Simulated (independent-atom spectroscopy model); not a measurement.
Model calculation of the specular X-ray reflectivity by Parratt recursion with Névot-Croce roughness and Henke factors; no beam divergence or background; θ is the grazing angle of incidence, not 2θ. Photon energy 17479.3 eV (λ = 0.7093 Å).

Question: A film of CoSi₂ lies on MgO (density 3.58 g/cm³, roughness 0.11 nm). What thickness, density and surface roughness give this curve?

```
θ (°)  log₁₀ R
  0.1    -0.02
 0.15    -0.92
  0.2    -1.57
 0.25    -2.03
  0.3    -2.45
 0.35    -2.85
  0.4    -3.22
 0.45    -3.47
  0.5    -3.60
 0.55    -3.69
  0.6    -3.80
 0.65    -3.97
  0.7    -4.19
 0.75    -4.45
  0.8    -4.70
 0.85    -4.84
  0.9    -4.87
 0.95    -4.89
    1    -4.94
 1.05    -5.07
  1.1    -5.27
 1.15    -5.54
  1.2    -5.82
 1.25    -5.94
  1.3    -5.90
 1.35    -5.85
  1.4    -5.87
 1.45    -5.99
  1.5    -6.20
 1.55    -6.54
  1.6    -6.96
 1.65    -7.09
  1.7    -6.88
 1.75    -6.74
  1.8    -6.72
 1.85    -6.82
  1.9    -7.06
 1.95    -7.49
    2    -8.33
 2.05    -8.49
  2.1    -7.80
 2.15    -7.55
  2.2    -7.50
 2.25    -7.59
  2.3    -7.81
 2.35    -8.22
  2.4    -8.89
 2.45    -8.90
  2.5    -8.43
 2.55    -8.21
  2.6    -8.16
 2.65    -8.23
  2.7    -8.40
 2.75    -8.64
  2.8    -8.86
 2.85    -8.89
  2.9    -8.79
 2.95    -8.71
    3    -8.69
 3.05    -8.75
```

Answer: The curve was made with thickness 5.05 nm, density 4.24 g/cm³ and roughness 0.32 nm. In a fit the fringe spacing fixes the thickness, the fringe contrast, and the critical angle where the film's is the higher one, the density, and the decay at high angle the roughness. Three successive clear minima on this grid, from 2.05° to 2.85°, give λ/(2Δsin θ) ≈ 5.1 nm without a refraction correction.
